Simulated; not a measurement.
Relaxation of LiPaSe₂ in the NaFeO2-type structure, step by step

Computed with an electronic-structure code (plane waves, PAW, 420 eV cutoff): PBEsol, scalar-relativistic, collinear spin, 6×6×6 k-mesh, Gaussian smearing of 0.05 eV. The datasets are the program's generated set soft_2.

This is a trial structure made by placing the elements on a prototype's sites, so it needn't be the stable form.

```yaml
crystal:
  lattice:
    - [2.1113837986, 1.2190080045, 7.6651288883]
    - [-2.1113837986, 1.2190080045, 7.6651288883]
    - [0.0, -2.438016009, 7.6651288883]
  atoms:
    - { symbol: Li, position: [0.5, 0.5, 0.5] }
    - { symbol: Pa, position: [0.0, 0.0, 0.0], spin: 1.36 }
    - { symbol: Se, position: [0.2667, 0.2667, 0.2667] }
    - { symbol: Se, position: [0.7333, 0.7333, 0.7333] }
basis:
  ecutwfc: 420
  ecutrho_ratio: 4
kpoints:
  mp_grid: { grid: [6, 6, 6] }
hamiltonian:
  xc: pbesol
scf:
  occupations: { method: gaussian, width: 0.05 }
  lower_state_search: "off"
output:
  forces: true
  stress: true
  eigenvalues: true
  populations: true
magnetization:
  spin_polarized: true
relax:
  f_tol: 0.04
  max_steps: 40
  cell: { stress_tol: 0.4, fix: [volume] }
checkpoint:
  read: start.run
```

Launched as:
```sh
dft run input.yaml --threads 4 --pin off --max-ram 4096MiB --backend cpu --events-out ev --progress --plain --runs-dir out
```

Positions (Å) and forces (eV/Å) at the first step:

```xyz
4
Lattice="2.111 1.219 7.665 -2.111 1.219 7.665 0.000 -2.438 7.665" Properties=species:S:1:pos:R:3:forces:R:3 pbc="T T T"
Li    0.000    0.000   11.498    0.000    0.000    0.000
Pa    0.000    0.000    0.000    0.000    0.000    0.000
Se    0.000    0.000    6.133    0.000    0.000   -0.826
Se    0.000    0.000   16.863    0.000    0.000    0.826
```

Where does the relaxation end?

After 3 further evaluations the energy is 33.2 meV/atom lower and the largest force component 0.007 eV/Å; space group R-3m. The volume was held, and the pressure there is -6.8 GPa, so this isn't the equilibrium cell.
```xyz
4
Lattice="2.115 1.221 7.639 -2.115 1.221 7.639 0.000 -2.442 7.639" Properties=species:S:1:pos:R:3 pbc="T T T"
Li    0.000    0.000   11.459
Pa    0.000    0.000    0.000
Se    0.000    0.000    5.953
Se    0.000    0.000   16.965
```

The course:

| step | E − E(end) (meV/atom) | largest force component (eV/Å) | P (GPa) | a (Å) | b (Å) | c (Å) | accepted |
| --- | --- | --- | --- | --- | --- | --- | --- |
| 1 | 33.15 | 0.826 | -3.71 | 8.044 | 8.044 | 8.044 | yes |
| 2 | 2.05 | 0.193 | -7.39 | 8.072 | 8.072 | 8.072 | yes |
| 3 | 0.00 | 0.007 | -6.79 | 8.020 | 8.020 | 8.020 | yes |
| 4 | 0.00 | 0.007 | -6.79 | 8.020 | 8.020 | 8.020 | yes |

Late in the path the plane-wave basis is renewed for the changed cell, which shifts energy and pressure at the same geometry (Pulay error), so rows before the renewal hold an offset.

The run read the state of its open shells from an earlier run, which isn't shown.

Step 2 in full:

```xyz
4
Lattice="2.107 1.217 7.697 -2.107 1.217 7.697 0.000 -2.433 7.697" Properties=species:S:1:pos:R:3:forces:R:3 pbc="T T T"
Li    0.000    0.000   11.545    0.000    0.000    0.000
Pa    0.000    0.000    0.000    0.000    0.000    0.000
Se    0.000    0.000    5.962    0.000    0.000    0.193
Se    0.000    0.000   17.128    0.000    0.000   -0.193
```

Scalar-relativistic only: spin–orbit splittings of the heavy atoms' levels are missing. No antiparallel order was tried. The k-mesh is coarse, so small energy differences aren't converged.

Cost: the PBEsol fixed-volume relaxation behind this (4 atoms in its input) took 33 s of wall time on 4 threads (processor not recorded). The program was a development build.
